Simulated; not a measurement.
The relaxed structure here is a generated cell of Hf: the first start was made by a random draw of sites in a space group, and the end was not matched to a known phase here, so it may be hypothetical. Known forms of Hf include space group No. 194.

One stationary structure of Hf. Space group P4₂/mmc (No. 131). These are r2SCAN (plane waves to 500 eV, PAW, scalar-relativistic) values and carry that method's errors.

```cif
data_Hf4
_chemical_formula_sum 'Hf4'
_space_group_name_H-M_alt 'P 1'
_space_group_IT_number 1
_cell_length_a 6.65995
_cell_length_b 6.65995
_cell_length_c 3.00797
_cell_angle_alpha 90.000
_cell_angle_beta 90.000
_cell_angle_gamma 90.000
loop_
_space_group_symop_operation_xyz
  'x, y, z'
loop_
_atom_site_label
_atom_site_type_symbol
_atom_site_fract_x
_atom_site_fract_y
_atom_site_fract_z
_atom_site_occupancy
Hf1 Hf 0.73377 0.00000 0.00000 1
Hf2 Hf 0.26623 0.00000 0.00000 1
Hf3 Hf 0.00000 0.73377 0.50000 1
Hf4 Hf 0.00000 0.26623 0.50000 1
```

For Hf, the volume per atom is 33.35 Å³ and the band gap is zero (metallic). The density of states at the Fermi level is about 1.3 states/eV/atom (0.05 eV Fermi–Dirac broadening, 7×7×15 k-mesh) and the shortest distances is Hf–Hf 2.92 Å. The k-mesh is 7×7×15.

Band energies at high-symmetry points (eV from the Fermi level; labels of this space group; no spin-orbit coupling), from −5 eV up to 3.0 eV:

```
point                                                                                      energies
-----  --------------------------------------------------------------------------------------------
Γ                      -2.97 -2.97 -2.82 -1.94 -1.03 -0.18 -0.18 0.59 1.17 1.71 1.71 1.94 2.18 2.93
X                       -4.23 -2.92 -2.34 -1.57 -0.96 -0.09 0.13 0.14 1.01 1.38 1.47 1.99 2.50 2.85
M      -4.88 -4.18 -4.18 -2.08 -1.23 -0.80 -0.26 -0.26 0.70 0.70 1.00 1.56 2.25 2.78 2.85 2.85 2.94
Z                             -2.92 -2.92 -1.56 -1.56 -0.55 -0.55 -0.42 -0.42 -0.34 -0.34 1.83 1.83
R                 -2.63 -2.36 -1.85 -1.35 -1.17 -0.97 -0.66 0.02 0.11 0.79 1.13 1.55 2.43 2.78 2.91
A           -1.84 -1.84 -1.50 -1.50 -1.22 -1.22 -1.05 -1.05 1.08 1.08 1.19 1.19 1.94 1.94 2.35 2.35
```

The run was made without spin polarisation, so magnetic order was not tested.

The run could not lose the symmetry of its start: the end is stationary, and may be a saddle point rather than a minimum.
